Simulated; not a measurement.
GePt:
```xyz
2
Lattice="3.1425 0.0000 0.0000 0.0000 3.1425 0.0000 0.0000 0.0000 3.1425" Properties=species:S:1:pos:R:3 pbc="T T T"
Pt     0.0000     0.0000     0.0000
Ge     1.5712     1.5712     1.5712
```

Relaxed with PBEsol. Special points in fractions of this cell's reciprocal vectors: Γ (0.000, 0.000, 0.000); X (0.000, 0.500, 0.000); M (0.500, 0.500, 0.000); R (0.500, 0.500, 0.500).

Task: List the band energies nearest the Fermi level at these points for plane-wave PAW PBEsol with spin–orbit coupling.

Result: In eV from the Fermi level; about four levels below and three above (degenerate sets whole), none deeper than 8.9 eV; points with the same levels are listed once.

```json
[
 {"k": "Γ", "below": "-2.54 -2.54 -2.54 -2.54 -1.78 -1.78", "above": "1.24 1.24 2.12 2.12 2.12 2.12"},
 {"k": "X", "below": "-2.12 -2.12 -0.89 -0.89", "above": "6.77 6.77 7.22 7.22"},
 {"k": "M", "below": "-3.19 -3.19 -1.33 -1.33", "above": "0.35 0.35 1.17 1.17"},
 {"k": "R", "below": "-1.24 -1.24 -1.24 -1.24", "above": "1.28 1.28 2.92 2.92 2.92 2.92"}
]
```

Space group Pm-3m (CsCl type). A made-up cell: these elements were put on the sites of a structure type; neither database checked (COD, Materials Project) lists it. COD files the formula under space group No. 62, so this cell is another polymorph or a model. Its standing as an ambient phase is unchecked. Symmetry was held in the PBEsol relaxation; of distortions, only those at the zone centre were tested. The run is not spin-polarised.

Potentials: the earlier of the program's two PAW sets. The files were generated under PBE; for other functionals the program regenerates the frozen cores, and for LDA and PBEsol the local potential too.
